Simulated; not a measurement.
Starting cell, NbN (rock salt):

```
CELL_PARAMETERS angstrom
      0.00000     2.20579     2.20579
      2.20579     0.00000     2.20579
      2.20579     2.20579     0.00000
ATOMIC_POSITIONS crystal
  N  0.00000 0.00000 0.00000
  Nb 0.50000 0.50000 0.50000
```

Scan: atom 2 (Nb, nearest neighbour N at 2.206 Å; its periodic images, 3.1 Å or more away, move with it) is displaced along Cartesian [110], direction (0.707, 0.707, 0.000) in Cartesian axes, by s. The other atoms stay.

The numbers are results of r2SCAN (plane waves to 500 eV, PAW, scalar-relativistic), not measurements. k mesh 15×15×15 (Γ-centred), Fermi-Dirac smearing 0.05 eV. Energies are smeared free energies. With partly filled bands, energies and forces of such displacements shift with the k mesh and the smearing. NbN is run without spin polarisation. NbN was relaxed with its symmetry unable to fall. The PAW data are the program's earlier set. This is a high-temperature form of NbN. The zero of ΔE is the undisplaced structure. The last digit holds for this mesh only.

```
s (Å)   ΔE (meV/cell)
------  -------------
-0.660       withheld
-0.528         1293.7
-0.396          689.4
-0.264          283.5
-0.132           62.8
0.000             0.0
0.132            62.8
0.264           283.5
0.396           689.4
0.528          1293.7
0.660        withheld
```

**Question.** Fit an even polynomial form (powers 2, 4, 6) to the given rows and predict ΔE at s = -0.660.

**Answer.** Least squares on the 9 given rows: ΔE = (3659)·s² + (6254)·s⁴ + (-9812)·s⁶, in meV/cell with s in Å; root-mean-square residual 1.49 meV/cell. At -0.660 the fit gives 1969.5 meV/cell; the calculation gives 2102.5 meV/cell, so the extrapolation is off by -133.0 (-6.3 %). The quadratic term alone would give 1593.9 meV/cell.

(A displaced cell: forces are minus the slopes of the energy, force constants its curvatures, and phonons follow from these.)
